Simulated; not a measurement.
Input file for the program:

Input:
```yaml
crystal:
  lattice:
    - [-1.5775, 1.5775, 1.5775]
    - [1.5775, -1.5775, 1.5775]
    - [1.5775, 1.5775, -1.5775]
  atoms:
    - { symbol: W, position: [0.0, 0.0, 0.0] }
kpoints:
  mp_grid: { grid: [15, 15, 15] }
basis: { xc_grid: 2 }
hamiltonian:
  xc: pbe
  pseudopotentials: { paw: { folder: ./paw }, kind: paw }
scf:
  occupations: { method: gaussian, width: 0.1 }
relax:
  f_tol: 0.02
  max_steps: 150
  cell: {}
output: { eigenvalues: true }
```

Output (shortened):

```
Pseudopotential: W, paw, valence charge 14
Functional definition: PBE
Crystal: 1 atoms, lattice volume = 15.702 Å³
Basis set: ecut = 420 eV, 321 PW (Γ), exchange–correlation on 40×40×40 points (8 copies of the dense FFT grid, shifted against one another)
Bands: 11, of which v1, the nominal top of the filled ones, is band 7 counted from 1 (6 counted from 0)
Symmetry: 48 space group operations
Space group: Im-3m (ITA 229), of the structure as read, at distance tolerance 2.5e-5 Å
k-points: 120 of 3375
SCF iter   1: F=—  HF=-10386.097496 eV  |F-HF|=—  |Δ(HF+E_count)|=         —  Δρ=6.30e-2  dr2=5.27e-1  ethr=3.10e-3  ⟨swp⟩=5.0  Hψ=6872  notcnv=0
preconditioner: auto → none
SCF iter   2: F=—  HF=-10385.914851 eV  |F-HF|=—  |Δ(HF+E_count)|=   1.83e-1  Δρ=2.36e-2  dr2=3.79e-2  ethr=3.10e-3  ⟨swp⟩=2.8  Hψ=3178  notcnv=0  defer=9
SCF iter   3: F=—  HF=-10385.908827 eV  |F-HF|=—  |Δ(HF+E_count)|=   6.02e-3  Δρ=6.85e-3  dr2=2.26e-3  ethr=2.71e-4  ⟨swp⟩=2.9  Hψ=1983  notcnv=0  defer=9
SCF iter   4: F=—  HF=-10385.908749 eV  |F-HF|=—  |Δ(HF+E_count)|=   7.86e-5  Δρ=2.17e-4  dr2=1.82e-6  ethr=1.61e-5  ⟨swp⟩=1.0  Hψ=1311  notcnv=0  defer=9
SCF iter   5: F=—  HF=-10385.908748 eV  |F-HF|=—  |Δ(HF+E_count)|=   3.47e-7  Δρ=3.59e-5  dr2=8.21e-8  ethr=7.14e-10  ⟨swp⟩=6.6  Hψ=6532  notcnv=0
SCF iter   6: F=-10385.908748 eV  HF=-10385.908748 eV  |F-HF|=1.91e-10  |Δ(HF+E_count)|=   1.79e-8  Δρ=1.64e-6  dr2=2.70e-10  ethr=5.86e-10  ⟨swp⟩=2.0  Hψ=4348  notcnv=0
SCF 1 converged in 6 iterations: F = -10385.908748 eV  dr2 = 2.70e-10
relax step   1: F+E_penalty+E_count = -10385.90874837 eV  Δ(F+E_penalty+E_count) = +0.000e0 eV  max|allowed force component| = 0.000e0 eV/Å  Δτ_max = 0.0000 Å  P = +9.008 GPa  Ω = 15.702 Å³  (6 SCF iters, dr2 threshold 1.00e-7 eV, accepted)
Crystal: 1 atoms, lattice volume = 17.362 Å³
iter 1 solved again at ethr=4.35e-6 eV; its pass at ethr=3.10e-3 eV (dr2=6.08e-4 eV) is discarded
SCF iter   1: F=—  HF=-10385.841771 eV  |F-HF|=—  |Δ(HF+E_count)|=         —  Δρ=3.18e-3  dr2=6.06e-4  ethr=4.35e-6  ⟨swp⟩=1.1  Hψ=9278  notcnv=0
preconditioner: auto → none
SCF iter   2: F=—  HF=-10385.842315 eV  |F-HF|=—  |Δ(HF+E_count)|=   5.44e-4  Δρ=1.64e-3  dr2=1.51e-4  ethr=4.33e-6  ⟨swp⟩=1.0  Hψ=1320  notcnv=0
SCF iter   3: F=—  HF=-10385.842514 eV  |F-HF|=—  |Δ(HF+E_count)|=   1.99e-4  Δρ=1.11e-4  dr2=2.05e-6  ethr=1.08e-6  ⟨swp⟩=1.6  Hψ=1801  notcnv=0
SCF iter   4: F=—  HF=-10385.842513 eV  |F-HF|=—  |Δ(HF+E_count)|=   5.76e-7  Δρ=2.73e-5  dr2=4.03e-8  ethr=7.14e-10  ⟨swp⟩=3.0  Hψ=5229  notcnv=0
SCF iter   5: F=-10385.842513 eV  HF=-10385.842513 eV  |F-HF|=2.00e-10  |Δ(HF+E_count)|=   8.15e-9  Δρ=1.49e-6  dr2=3.52e-10  ethr=2.88e-10  ⟨swp⟩=2.0  Hψ=4084  notcnv=0
SCF 2 converged in 5 iterations: F = -10385.842513 eV  dr2 = 3.52e-10
relax step   2: F+E_penalty+E_count = -10385.84251330 eV  Δ(F+E_penalty+E_count) = +6.624e-2 eV  max|allowed force component| = 0.000e0 eV/Å  Δτ_max = 0.0000 Å  P = -19.069 GPa  Ω = 17.362 Å³  energy of the carried Pulay correction = -9.615e-4 eV  (5 SCF …
Crystal: 1 atoms, lattice volume = 16.199 Å³
iter 1 solved again at ethr=1.97e-6 eV; its pass at ethr=3.10e-3 eV (dr2=2.75e-4 eV) is discarded
SCF iter   1: F=—  HF=-10385.920085 eV  |F-HF|=—  |Δ(HF+E_count)|=         —  Δρ=2.21e-3  dr2=2.78e-4  ethr=1.97e-6  ⟨swp⟩=1.2  Hψ=9319  notcnv=0
preconditioner: auto → none
SCF iter   2: F=—  HF=-10385.920309 eV  |F-HF|=—  |Δ(HF+E_count)|=   2.24e-4  Δρ=1.14e-3  dr2=6.62e-5  ethr=1.97e-6  ⟨swp⟩=1.0  Hψ=1320  notcnv=0
SCF iter   3: F=—  HF=-10385.920394 eV  |F-HF|=—  |Δ(HF+E_count)|=   8.50e-5  Δρ=9.63e-5  dr2=1.43e-6  ethr=4.73e-7  ⟨swp⟩=1.4  Hψ=1650  notcnv=0
SCF iter   4: F=—  HF=-10385.920394 eV  |F-HF|=—  |Δ(HF+E_count)|=   4.56e-7  Δρ=1.80e-5  dr2=1.51e-8  ethr=1.02e-8  ⟨swp⟩=2.0  Hψ=1966  notcnv=0
SCF iter   5: F=—  HF=-10385.920394 eV  |F-HF|=—  |Δ(HF+E_count)|=   2.80e-9  Δρ=1.02e-6  dr2=1.63e-10  ethr=1.08e-10  ⟨swp⟩=2.2  Hψ=1646  notcnv=0
SCF iter   6: F=-10385.920394 eV  HF=-10385.920394 eV  |F-HF|=3.64e-12  |Δ(HF+E_count)|=  5.09e-11  Δρ=9.82e-8  dr2=9.07e-13  ethr=1.00e-12  ⟨swp⟩=5.1  Hψ=4865  notcnv=0
SCF 3 converged in 6 iterations: F = -10385.920394 eV  dr2 = 9.07e-13
relax step   3: F+E_penalty+E_count = -10385.92039355 eV  Δ(F+E_penalty+E_count) = -1.165e-2 eV  max|allowed force component| = 0.000e0 eV/Å  Δτ_max = 0.0000 Å  P = -1.042 GPa  Ω = 16.199 Å³  energy of the carried Pulay correction = -2.982e-4 eV  (6 SCF iters, accepted)
Crystal: 1 atoms, lattice volume = 16.146 Å³
iter 1 solved again at ethr=4.56e-9 eV; its pass at ethr=3.10e-3 eV (dr2=6.38e-7 eV) is discarded
SCF iter   1: F=—  HF=-10385.920604 eV  |F-HF|=—  |Δ(HF+E_count)|=         —  Δρ=1.05e-4  dr2=5.69e-7  ethr=4.56e-9  ⟨swp⟩=2.0  Hψ=8629  notcnv=0
preconditioner: auto → none
SCF iter   2: F=—  HF=-10385.920605 eV  |F-HF|=—  |Δ(HF+E_count)|=   8.17e-7  Δρ=5.41e-5  dr2=1.45e-7  ethr=4.07e-9  ⟨swp⟩=1.0  Hψ=1320  notcnv=0
SCF iter   3: F=-10385.920605 eV  HF=-10385.920605 eV  |F-HF|=9.15e-10  |Δ(HF+E_count)|=   2.12e-7  Δρ=2.84e-6  dr2=1.15e-9  ethr=7.14e-10  ⟨swp⟩=3.7  Hψ=3607  notcnv=0
SCF 4 converged in 3 iterations: F = -10385.920605 eV  dr2 = 1.15e-9
relax step   4: F+E_penalty+E_count = -10385.92060484 eV  Δ(F+E_penalty+E_count) = -2.113e-4 eV  max|allowed force component| = 0.000e0 eV/Å  Δτ_max = 0.0000 Å  P = -0.044 GPa  Ω = 16.146 Å³  energy of the carried Pulay correction = -2.669e-4 eV  (3 SCF …
Crystal: 1 atoms, lattice volume = 16.146 Å³
iter 1 solved again at ethr=3.46e-9 eV; its pass at ethr=3.10e-3 eV (dr2=4.85e-7 eV) is discarded
SCF iter   1: F=—  HF=-10385.920883 eV  |F-HF|=—  |Δ(HF+E_count)|=         —  Δρ=7.90e-5  dr2=1.52e-7  ethr=3.46e-9  ⟨swp⟩=3.0  Hψ=10992  notcnv=0
preconditioner: auto → none
SCF iter   2: F=—  HF=-10385.920883 eV  |F-HF|=—  |Δ(HF+E_count)|=   2.82e-7  Δρ=3.83e-5  dr2=3.18e-8  ethr=1.09e-9  ⟨swp⟩=2.0  Hψ=1866  notcnv=0
SCF iter   3: F=—  HF=-10385.920883 eV  |F-HF|=—  |Δ(HF+E_count)|=   2.73e-8  Δρ=3.17e-6  dr2=4.68e-10  ethr=2.27e-10  ⟨swp⟩=2.6  Hψ=2223  notcnv=0
SCF iter   4: F=—  HF=-10385.920883 eV  |F-HF|=—  |Δ(HF+E_count)|=  3.17e-10  Δρ=7.45e-7  dr2=2.29e-11  ethr=3.35e-12  ⟨swp⟩=2.0  Hψ=1930  notcnv=0
SCF iter   5: F=-10385.920883 eV  HF=-10385.920883 eV  |F-HF|=7.28e-12  |Δ(HF+E_count)|=  1.09e-11  Δρ=6.26e-8  dr2=1.53e-13  ethr=1.00e-12  ⟨swp⟩=4.3  Hψ=4375  notcnv=0
SCF 5 converged in 5 iterations: F = -10385.920883 eV  dr2 = 1.53e-13
relax step   5: F+E_penalty+E_count = -10385.92088346 eV  Δ(F+E_penalty+E_count) = -2.786e-4 eV  max|allowed force component| = 0.000e0 eV/Å  Δτ_max = 0.0000 Å  P = -0.041 GPa  Ω = 16.146 Å³  stress off target by 4.14e-2 GPa  SCF on the basis re-selected at …
basis re-selected at this cell: Δ(F+E_penalty+E_count) = -2.786e-4 eV, ΔP = +0.003 GPa vs the last step
SCF converged after 5 iterations
Stability not checked: this state was not tested for a lower state beside it, because too few of the mixer's solves of this state at the end of the SCF gave a …
Free energy (F): -10385.920883 eV
Harris-Foulkes:  -10385.920883 eV  (|F-HF|=7.28e-12)
Internal energy: -10385.919685 eV  (E = F + TS)
E sigma→0 (E₀):  -10385.920284 eV
Entropy (-TS):   -0.001198 eV (-1.198 meV/atom)
Fermi energy:    21.929792 eV
--- Per-component energies (eV) ---
  E_band       = -90.578568
  E_kinetic    = 420.760509
  E_local      = -554.069656  (includes V_loc(G=0)·N_el)
  E_nonlocal   = -25.518986
  E_hartree    = 230.811984
  E_xc         = -267.441212
  E_vxc        = -230.999055  (∫ρ·V_xc dr)
  E_paw        = -8577.762818  (= ΣΔE_a)
  E_vpaw       = -162.375492  (= ΣTr[D̂ρ^β])
  E_aug_tail   = 0.000148  (compensation charges beyond the density's cutoff)
  E_ewald      = -1612.699653
  E_smearing   = -0.001198  (= −TS)
  E_closure    = 0.000000  (closes the sum)
  Σ components = -10385.920883   (vs F -10385.920883, Δ=0.00e0)
  [band-id]    e_kinetic+e_local+e_nonlocal+2·e_hartree+e_vxc+e_vpaw+e_augmentation_tail = -90.578566   (vs E_band -90.578568, Δ=2.05e-6)
--- Forces (eV/Å), atoms counted from 1 ---
  atom   1  W      0.00000000     0.00000000     0.00000000
  max |Σ_I F_I| component: 0.0 eV/Å
--- Stress (GPa, compression-positive) ---
       -0.041404       0.000000       0.000000
        0.000000      -0.041404       0.000000
        0.000000       0.000000      -0.041404
  P = ⅓ Tr σ = -0.0414 GPa (-0.414 kbar)
--- Band table (eV; the first three rows and the last of 120) ---
  k-point 0: bands = ["-52.2052", "-15.7995", "-15.7995", "-15.7995", "12.4190", "20.7480", "20.7480", "20.7480", "24.1673", "24.1673", "36.4195"]
  k-point 1: bands = ["-52.1999", "-15.8562", "-15.8172", "-15.7997", "12.6296", "20.6215", "20.7191", "20.9516", "23.9688", "24.1698", "36.5950"]
  k-point 2: bands = ["-52.1848", "-16.0143", "-15.8671", "-15.8004", "13.2281", "20.2831", "20.5823", "21.5525", "23.6045", "24.1908", "36.9854"]
  k-point 119: bands = ["-51.9905", "-16.6537", "-16.6439", "-16.6439", "16.3204", "16.3495", "26.4894", "26.4894", "26.8821", "29.6805", "30.6690"]
--- Relaxed structure (4 steps of the walk, 3 accepted, 1 SCFs on fresh bases) ---
  F+E_penalty+E_count = -10385.92088346 eV   max|allowed force component| = 0.000e0 eV/Å   (the final SCF, on the basis selected at the relaxed cell)
  cell:  # Å, volume = 16.1463 Å³
    - [-1.5922245023560455, 1.5922245023560455, 1.5922245023560455]
    - [1.5922245023560455, -1.5922245023560455, 1.5922245023560455]
    - [1.5922245023560455, 1.5922245023560455, -1.5922245023560455]
  atoms:
    - { symbol: W, position: [0.0, 0.0, 0.0] }
```

Cost: around 8 core-seconds (rough) on shared cores.

Symmetry was held in the PBE relaxation. No spin polarisation was allowed. Scalar-relativistic: spin–orbit coupling is off unless named, which matters more the heavier the elements.

Potentials: the earlier of the program's two PAW sets.

The program is a plane-wave DFT code.
